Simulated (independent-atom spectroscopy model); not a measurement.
# X-ray reflectivity of InSb / MgO

Model calculation of the specular X-ray reflectivity by Parratt recursion with Névot-Croce roughness and Henke factors; no beam divergence or background; θ is the grazing angle of incidence, not 2θ. Photon energy 17479.3 eV; layers from the top.

```
layer  density (g/cm³)  thickness (nm)  roughness of its top (nm)
 InSb             5.01            4.73                       0.95
  MgO             3.58       substrate                       0.55
```

| θ (°) | log₁₀ R |
| --- | --- |
| 0.1 | -0.02 |
| 0.15 | -0.96 |
| 0.2 | -1.64 |
| 0.25 | -2.15 |
| 0.3 | -2.63 |
| 0.35 | -3.14 |
| 0.4 | -3.70 |
| 0.45 | -4.23 |
| 0.5 | -4.56 |
| 0.55 | -4.70 |
| 0.6 | -4.86 |
| 0.65 | -5.10 |
| 0.7 | -5.44 |
| 0.75 | -5.90 |
| 0.8 | -6.56 |
| 0.85 | -7.63 |
| 0.9 | -7.87 |
| 0.95 | -7.45 |
| 1 | -7.42 |
| 1.05 | -7.56 |
| 1.1 | -7.80 |
| 1.15 | -8.10 |
| 1.2 | -8.40 |
| 1.25 | -8.68 |
| 1.3 | -8.91 |

The reflectivity stays below one half from 0.15° on. Away from its ends the grid shows 1 minimum deeper than 0.02 in log₁₀ R, and log₁₀ R is -8.9 at 1.3°.
